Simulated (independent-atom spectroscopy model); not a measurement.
**Microprobe k-ratios of Nd₂BiO₂**

Material: Nd₂BiO₂, density 7.843 g/cm³ (from a DFT-relaxed cell). Simulated microprobe data: single-scattering Monte Carlo (8000 tracks, Dirac elastic cross sections, Joy-Luo stopping), k-ratios against notional pure-element standards, absorption on the way out, no fluorescence or Coster-Kronig feeding. H to Be give no line. Absorption of lines under 1 keV comes from tables that are poor there, so their k-ratios are uncertain by tens of per cent; lines near an edge of the matrix are ill-defined too.

Beam 20 keV at normal incidence, take-off angle 52.5°.

```tsv
line	mass share (%)	k-ratio	k / mass fraction	escaping fraction	mean depth (nm)
Nd Lα	54.5	0.517	0.95	0.88	310
Bi Mα	39.5	0.318	0.81	0.65	360
O Kα	6.0	0.0304	0.50	0.21	400
```

Run: 0.97 s of CPU time on 1 thread of Intel(R) Xeon(R) Processor @ 2.60GHz (shared host), peak memory 0.87 GiB. The time includes the standards where they had not yet been cached.
